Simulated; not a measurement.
³³S NMR of the central transition in TiTlPS₅

Cell: a computed structure from the Materials Project (it need not be an observed phase), taken as it stands.

```cif
data_TiTlPS5
_symmetry_space_group_name_H-M 'P-1'
_symmetry_Int_Tables_number 2
_cell_length_a 6.7469
_cell_length_b 7.1173
_cell_length_c 9.4070
_cell_angle_alpha 106.780
_cell_angle_beta 99.720
_cell_angle_gamma 91.613
loop_
_atom_site_label
_atom_site_type_symbol
_atom_site_symmetry_multiplicity
_atom_site_Wyckoff_symbol
_atom_site_fract_x
_atom_site_fract_y
_atom_site_fract_z
Ti Ti 2 i 0.5031 0.2770 0.0005
Tl Tl 2 i 0.7273 0.6923 0.4420
P P 2 i 0.2838 0.8941 0.7328
S7 S 2 i 0.1746 0.6925 0.8264
S8 S 2 i 0.3453 0.5427 0.1254
S9 S 2 i 0.4102 0.0612 0.1693
S11 S 2 i 0.1774 0.1617 0.8303
S12 S 2 i 0.7727 0.1900 0.4918
```

One atom of each set is listed.

Computed with an electronic-structure code: DFT, r2SCAN, plane waves and PAW, scalar-relativistic, 500 eV cutoff, Γ-centred 4×4×3 k-points, Fermi–Dirac smearing 0.02 eV.

³³S has I = 3/2 and Q = -69.40 mb (Pyykkö 2018); at 23.5 T its Larmor frequency is ν₀ = 76.9 MHz. Only the quadrupole interaction is simulated: positions count from each site's isotropic chemical shift, and shift anisotropy, dipolar and J coupling are left out.

Task: Give C_Q, η, the quadrupolar product P_Q = |C_Q|(1 + η²/3)^½, the second-order isotropic shift and the breadth of the pattern (static powder) for each S site.

Result: 

```json
{"site": "S7", "first shell": "1 P at 2.07 Å, 1 Ti at 2.45 Å, angle 91°; also 1 Tl at 3.32 Å", "C_Q (MHz)": "-26.0", "η": "0.27", "P_Q (MHz)": "26.3", "δ_QIS (ppm)": "-2927", "breadth (kHz)": "1417"}
{"site": "S8", "first shell": "2 Ti at 2.30–2.31 Å, angle 87°", "C_Q (MHz)": "-3.94", "η": "0.61", "P_Q (MHz)": "4.18", "δ_QIS (ppm)": "-73.8", "breadth (kHz)": "40.8"}
{"site": "S9", "first shell": "1 P at 2.09 Å; also 2 Ti at 2.62–2.64 Å", "C_Q (MHz)": "-23.7", "η": "0.17", "P_Q (MHz)": "23.8", "δ_QIS (ppm)": "-2396", "breadth (kHz)": "1091"}
{"site": "S11", "first shell": "1 P at 2.07 Å, 1 Ti at 2.45 Å, angle 91°; also 1 Tl at 3.18 Å", "C_Q (MHz)": "-25.8", "η": "0.25", "P_Q (MHz)": "26.0", "δ_QIS (ppm)": "-2867", "breadth (kHz)": "1374"}
{"site": "S12", "first shell": "1 P at 1.99 Å", "C_Q (MHz)": "-28.9", "η": "0.08", "P_Q (MHz)": "28.9", "δ_QIS (ppm)": "-3530", "breadth (kHz)": "1512"}
```

δ_QIS = −(ν_Q²/30ν₀²)[I(I+1) − 3/4](1 + η²/3) × 10⁶ ppm with ν_Q = 3|C_Q|/[2I(2I−1)]; it falls as 1/B₀² in ppm, and the breadth as 1/B₀ in kHz.

At S7 and S11 V_zz points along the shorter of its two bonds, to P (within 8°) in each case. At S9 and S12 V_zz points along its bond to P (within 7°) in each case.

With ν_Q/ν₀ up to 0.19, terms beyond second order are no longer negligible.

The run took 6.4 min of wall time (6.4 min of CPU time) and 1.8 GiB at its peak, on 1 thread of Arm Neoverse N1 (aarch64; 36 cores open to the job, memory cap 3.0 GiB, no GPU), a shared host with a load of 0.9 a core.
